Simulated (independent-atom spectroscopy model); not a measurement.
## Ca₂NiIrO₆: electron backscattering and penetration

Material: Ca₂NiIrO₆, density 6.001 g/cm³ (from a DFT-relaxed cell). Monte Carlo simulation with 6000 electron tracks, free-atom Dirac elastic cross sections and the Joy-Luo stopping power; no straggling, secondaries or channelling.

Beam tilt 60° from the normal.

| beam (keV) | backscatter coefficient | mean exit energy / beam energy | depth holding 99 % of tracks (nm) | median deposition depth (nm) | radius holding 90 % of exits (nm) |
| --- | --- | --- | --- | --- | --- |
| 10 | 0.51 | 0.77 | 440 | 110 | 260 |
| 20 | 0.51 | 0.78 | 1300 | 350 | 850 |
| 25 | 0.53 | 0.78 | 2000 | 520 | 1200 |

Run: 1.4 s of CPU time on 1 thread of Intel(R) Xeon(R) Processor @ 2.60GHz (shared host), peak memory 0.87 GiB.
